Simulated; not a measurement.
CdS (P6_3mc), relaxed with r²SCAN (plane waves, PAW): a = 4.160 Å, b = 4.160 Å, c = 13.554 Å, α = 90.00°, β = 90.00°, γ = 120.00°.

| Property | Value |
|---|---|
| gap (eV) | 1.59 |
| B₀ by P(V) fit (GPa) | 60.4 |

Task: The same phase is relaxed and computed with HSE06 in the same code. What are the cell and these values now?

Result: a = b = 4.1659 Å, c = 13.5704 Å, α = β = 90.00°, γ = 120.00°.

- gap (eV) = 2.14
- B₀ by P(V) fit (GPa) = 59.3

Built on a structure type that need not be the filed one of that space group: CdS, P6_3mc (Cd on 2a, Cd on 2b, S on 2a, S on 2b). Not the usual ambient phase: CdS, P6_3mc (Cd on 2a, Cd on 2b, S on 2a, S on 2b). All cells were relaxed under the symmetry of their starts (and spin orders); stability against distortions was not tested throughout. Spin–orbit coupling is left out wherever it is not named.

Potentials: the later of the program's two PAW sets.

The program is a plane-wave DFT code.
